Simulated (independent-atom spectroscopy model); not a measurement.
X-ray reflectivity of V / B₄C / MgO

Model calculation of the specular X-ray reflectivity by Parratt recursion with Névot-Croce roughness and Henke factors; no beam divergence or background; θ is the grazing angle of incidence, not 2θ. Photon energy 8047.8 eV; layers from the top.

| layer | density (g/cm³) | thickness (nm) | roughness of its top (nm) |
| --- | --- | --- | --- |
| V | 5.5 | 52 | 0.38 |
| B₄C | 2.16 | 2.98 | 0.82 |
| MgO | 3.58 | substrate | 0.12 |

| θ (°) | log₁₀ R |
| --- | --- |
| 0.07 | -0.02 |
| 0.09 | -0.02 |
| 0.11 | -0.03 |
| 0.13 | -0.04 |
| 0.15 | -0.04 |
| 0.17 | -0.05 |
| 0.19 | -0.06 |
| 0.21 | -0.07 |
| 0.23 | -0.08 |
| 0.25 | -0.10 |
| 0.27 | -0.12 |
| 0.29 | -0.16 |
| 0.31 | -0.24 |
| 0.33 | -0.46 |
| 0.35 | -0.68 |
| 0.37 | -1.01 |
| 0.39 | -0.99 |
| 0.41 | -1.38 |
| 0.43 | -1.35 |
| 0.45 | -1.35 |
| 0.47 | -1.86 |
| 0.49 | -1.65 |
| 0.51 | -1.59 |
| 0.53 | -2.11 |
| 0.55 | -2.05 |
| 0.57 | -1.78 |
| 0.59 | -2.09 |
| 0.61 | -2.62 |
| 0.63 | -2.07 |
| 0.65 | -2.07 |
| 0.67 | -2.67 |
| 0.69 | -2.62 |
| 0.71 | -2.21 |
| 0.73 | -2.40 |
| 0.75 | -3.16 |
| 0.77 | -2.65 |
| 0.79 | -2.41 |
| 0.81 | -2.73 |
| 0.83 | -3.39 |
| 0.85 | -2.74 |
| 0.87 | -2.62 |
| 0.89 | -3.03 |
| 0.91 | -3.47 |
| 0.93 | -2.88 |
| 0.95 | -2.83 |
| 0.97 | -3.31 |
| 0.99 | -3.52 |
| 1.01 | -3.03 |
| 1.03 | -3.05 |
| 1.05 | -3.53 |
| 1.07 | -3.59 |
| 1.09 | -3.20 |
| 1.11 | -3.26 |
| 1.13 | -3.71 |
| 1.15 | -3.66 |
| 1.17 | -3.37 |
| 1.19 | -3.47 |
| 1.21 | -3.85 |
| 1.23 | -3.74 |
| 1.25 | -3.54 |

The reflectivity stays below one half from 0.33° on. Away from its ends the grid shows 12 minima deeper than 0.02 in log₁₀ R, and log₁₀ R is -3.5 at 1.25°.
